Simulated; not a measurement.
Task: Yb (fcc (Cu type), Fm-3m) is relaxed with PBEsol in a plane-wave PAW code. What lattice parameters of the conventional cell result?

Result: a = 5.069 Å.

Its a lies far below the tabulated measurement of 5.49 Å. The 4f shell stays nearly full (13.8 electrons), as in divalent ytterbium, so a change to the trivalent state doesn't explain the small cell.

Symmetry was held in the PBEsol relaxation. The workflow began spin-polarised and lost its moments. The volume lies over 15 % below that of the usual cell of this phase: another minimum, or an error of the functional. The 4f shell is in the valence. No Hubbard U is applied. Spin–orbit coupling is left out wherever it is not named.

Potentials: the later of the program's two PAW sets.
